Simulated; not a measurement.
ZnSnP2:
```cif
data_P8Sn4Zn4
_chemical_formula_sum 'Zn4 Sn4 P8'
_space_group_name_H-M_alt 'I-42d'
_space_group_IT_number 122
_space_group_name_Hall 'I -4 2bw'
_cell_length_a 5.62169
_cell_length_b 5.62169
_cell_length_c 11.28141
_cell_angle_alpha 90.000
_cell_angle_beta 90.000
_cell_angle_gamma 90.000
loop_
_atom_site_label
_atom_site_type_symbol
_atom_site_symmetry_multiplicity
_atom_site_Wyckoff_symbol
_atom_site_fract_x
_atom_site_fract_y
_atom_site_fract_z
_atom_site_occupancy
Zn1 Zn 4 a 0.00000 0.00000 0.00000 1
Sn1 Sn 4 b 0.00000 0.00000 0.50000 1
P1 P 8 d 0.25000 0.27447 0.37500 1
```
(The calculation used a cell of 8 atoms; values per cell refer to that cell.)

Relaxed at zero pressure with DFT-PBEsol with PAW potentials.

**Question.** The volume is raised by 6 % and shape and atoms relax at that volume. What pressure results, and how do the axes share the change?

**Answer.** -3.7 GPa; a 2.0 %, b 2.0 %, c 1.9 %; the energy rises by 16 meV/atom.

**Question.** The gap sampled on the k-mesh is 0.80 eV before. And after?

**Answer.** 0.52 eV.

**Question.** Give the new structure.

**Answer.** 
Space group I-42d (No. 122); a = b = 5.7342 Å, c = 11.4938 Å, α = β = γ = 90.00°

| atom | site | symmetry | x | y | z |
|---|---|---|---|---|---|
| Zn | 4a | -4.. | 0.0000 | 0.0000 | 0.0000 |
| Sn | 4b | -4.. | 0.0000 | 0.0000 | 0.5000 |
| P | 8d | .2. | 0.2500 | 0.2722 | 0.3750 |

The phase is kept; no other phase was compared at this pressure.

The PBEsol relaxation kept the symmetry of its start. Scalar-relativistic: spin–orbit coupling is off unless named, which matters more the heavier the elements.

Potentials: the later of the program's two PAW sets.
